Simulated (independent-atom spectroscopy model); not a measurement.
Ion backscattering of Sr₂MnClO₃

Material: Sr₂MnClO₃, density 4.77 g/cm³ (from a cell in the Crystallography Open Database). Calculated for a thin film: kinematic factor at the mean atomic weight, Rutherford cross section in the laboratory frame with L'Ecuyer screening, area = atoms × cross section. Energy loss, isotope splitting and nuclear resonances are left out, resolution is ideal, and atoms about as light as the ion give no peak.

Conditions: 2 MeV ⁴He ions, scattering angle 170°.

```
energy (keV)  assignment  relative intensity  kinematic factor  cross section (b/sr)
         725           O                 5.9            0.3625                0.0741
        1275          Cl                 9.8            0.6375                 0.370
        1497          Mn                21.6            0.7485                 0.811
        1668          Sr               100.0            0.8340                  1.88
```

Q: How do the shares of the listed intensity compare with the atomic fractions?

A: Sr: 72.8 % of the intensity, 28.6 % of the atoms; Mn: 15.7 % of the intensity, 14.3 % of the atoms; Cl: 7.2 % of the intensity, 14.3 % of the atoms; O: 4.3 % of the intensity, 42.9 % of the atoms. The Rutherford cross section grows roughly as Z².
